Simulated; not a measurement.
Relaxed SiO2 (space group Fd-3m):

```
SiO2
1.0
    0.00000     3.68909     3.68909
    3.68909     0.00000     3.68909
    3.68909     3.68909     0.00000
Si O
2 4
Direct
  0.75000   0.75000   0.75000
  0.50000   0.50000   0.50000
  0.62500   0.62500   0.12500
  0.62500   0.12500   0.62500
  0.62500   0.62500   0.62500
  0.12500   0.62500   0.62500
```

A phonon eigenvector at Γ is frozen into this cell: atom i moves by Q times the vector below, so Q is the largest atomic displacement, in Å. The cell is held. It is one choice among 2 degenerate patterns.

```
atom       x       y       z
----  ------  ------  ------
O3    -0.285  -0.520  -0.805
O4    -0.285   0.520   0.805
O5     0.285   0.520  -0.805
O6     0.285  -0.520   0.805
```

Atoms not listed stay in place.

Calculation: LDA (plane waves to 420 eV, PAW, scalar-relativistic). k mesh 8×8×8 (Γ-centred), Fermi-Dirac smearing 0.05 eV. The energy includes the smearing's −TS. SiO2 was relaxed with its symmetry unable to fall. This is a high-temperature form of SiO2. The zero of ΔE is the undisplaced structure.

```csv
Q (Å),ΔE (eV/cell)
-0.100,0.1414
-0.067,0.0626
-0.033,0.0156
0.000,0.0000
0.033,0.0156
0.067,0.0626
0.100,0.1414
```

### Question
Which DFPT wavenumber at Γ belongs to this mode?
A. 1206 cm⁻¹
B. 1138 cm⁻¹
C. 345 cm⁻¹
D. 413 cm⁻¹

### Answer
C, 345 cm⁻¹. The curvature of the scan gives 345 cm⁻¹

(For displaced atoms, the force is minus the slope of the energy, and its curvature is a force constant, which sets phonon frequencies.)
